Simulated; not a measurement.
OsN$_{3}$ (ReO3 type, Pm-3m) at seven volumes, the unnamed program at the PBEsol level (PAW), scaled uniformly. One row is withheld.

```tsv
V (Å³/atom)	P (GPa)
12.371	27.91
12.779	?
13.187	7.81
13.595	0.00
14.002	-6.60
14.410	-12.19
14.818	-16.90
```

Fit the shown pressures and predict the withheld one.

Third-order Birch–Murnaghan: P = (3/2)B₀(x^(7/2) − x^(5/2))[1 + (3/4)(B′ − 4)(x − 1)] with x = (V₀/V)^(2/3). Least squares on the six rows gives V₀ = 13.595 Å³/atom, B₀ = 238.7 GPa, B′ = 4.54. At V = 12.779, x = 1.0421 and P = 17.01 GPa. The run itself gave 17.02 GPa.

The start of the workflow was typed in or built on a structure type; neither database checked (COD, Materials Project) lists it. Whether it is the stable phase at ambient conditions was not checked. The PBEsol relaxation kept the symmetry of its start; its stability against distortions is not shown here. The workflow began spin-polarised and lost its moments. The cell computed holds one magnetic atom, so no antiferromagnetic order was within reach. Its formation energy is positive at this level, so the cell may be metastable or incomplete. Scalar-relativistic: spin–orbit coupling is off unless named, which matters more the heavier the elements.

Potentials: the earlier of the program's two PAW sets. The files were generated under PBE; for other functionals the program regenerates the frozen cores, and for LDA and PBEsol the local potential too.
